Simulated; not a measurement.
# Structures of SbAu2: which is lowest?

Plane-wave DFT with scalar-relativistic PAW potentials, cutoff 420 eV, Γ-centred meshes chosen by cell and gap, Gaussian smearing with energies taken to zero width. Every cell was relaxed (cell and atoms) in a run of its own, within the symmetry of its start. Functional: PBEsol.

Relaxed structures (starts from databases or built by putting these elements on another compound's sites):
A. I4/mmm, 3 atoms in the computed cell, a = 3.716 Å, c = 8.575 Å; sites (symmetry × multiplicity) Sb 4/mmm × 2, Au 4mm × 4; start: built
B. P4/nmm, 6 atoms in the computed cell, a = 4.042 Å, c = 7.423 Å; sites (symmetry × multiplicity) Au -4m2 × 2 + 4mm × 2, Sb 4mm × 2; start: built
C. P6/mmm, 3 atoms in the computed cell, a = 4.853 Å, c = 2.940 Å; sites (symmetry × multiplicity) Sb 6/mmm × 1, Au -6m2 × 2; start: built

Q: Rank them by energy. Could pressure change the order?

A:
| structure | group | E − E(lowest) (meV/atom) | V (Å³/atom) | gap on mesh (eV) |
| --- | --- | --- | --- | --- |
| B | P4/nmm | 0.0 | 20.21 | 0.00 |
| A | I4/mmm | 40 | 19.73 | 0.00 |
| C | P6/mmm | 122 | 19.99 | 0.00 |

B is lowest, 40 meV/atom under A. The two lowest differ in volume by under 3 %, too little for a first-order estimate of what pressure does to that pair (other pairs aren't weighed here); with rigid cells even 3 % in favour of the higher one would need about 11 GPa. Other structures may lie lower than all of these, and vibrations aren't counted.

Spin-orbit coupling is left out, which matters for the bands of heavy elements.

Cost: 3 timed runs behind this (PBEsol cell relaxation; inputs of 3 to 6 atoms) took 1.8 to 7.9 min of wall time each, on one thread of Arm Neoverse V1 or Arm Neoverse V2 (where recorded). Some hosts were shared with other jobs. The program was a development build.
